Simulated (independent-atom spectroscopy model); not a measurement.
Model calculation of the specular X-ray reflectivity by Parratt recursion with Névot-Croce roughness and Henke factors; no beam divergence or background; θ is the grazing angle of incidence, not 2θ. Photon energy 10000 eV (λ = 1.2398 Å).

Task: A film of SrTiO₃ lies on Si (density 2.33 g/cm³, roughness 0.85 nm). What thickness, density and surface roughness give this curve?

```tsv
θ (°)	log₁₀ R
0.08	-0.01
0.11	-0.01
0.14	-0.02
0.17	-0.03
0.2	-0.04
0.23	-0.09
0.26	-0.38
0.29	-1.59
0.32	-1.10
0.35	-1.40
0.38	-2.31
0.41	-2.05
0.44	-1.88
0.47	-2.18
0.5	-2.93
0.53	-2.82
0.56	-2.52
0.59	-2.65
0.62	-3.16
0.65	-3.66
0.68	-3.20
0.71	-3.10
0.74	-3.36
0.77	-3.99
0.8	-4.03
0.83	-3.67
0.86	-3.68
0.89	-4.02
0.92	-4.67
0.95	-4.43
0.98	-4.16
1.01	-4.25
1.04	-4.67
1.07	-5.24
1.1	-4.87
1.13	-4.69
1.16	-4.83
1.19	-5.30
1.22	-5.74
1.25	-5.35
1.28	-5.23
1.31	-5.42
1.34	-5.93
1.37	-6.24
1.4	-5.87
1.43	-5.80
1.46	-6.03
1.49	-6.57
1.52	-6.75
1.55	-6.42
```

Result: The curve was made with thickness 23.9 nm, density 4.87 g/cm³ and roughness 0.82 nm. In a fit the fringe spacing fixes the thickness, the fringe contrast, and the critical angle where the film's is the higher one, the density, and the decay at high angle the roughness. Three successive clear minima on this grid, from 1.22° to 1.52°, give λ/(2Δsin θ) ≈ 24 nm without a refraction correction.
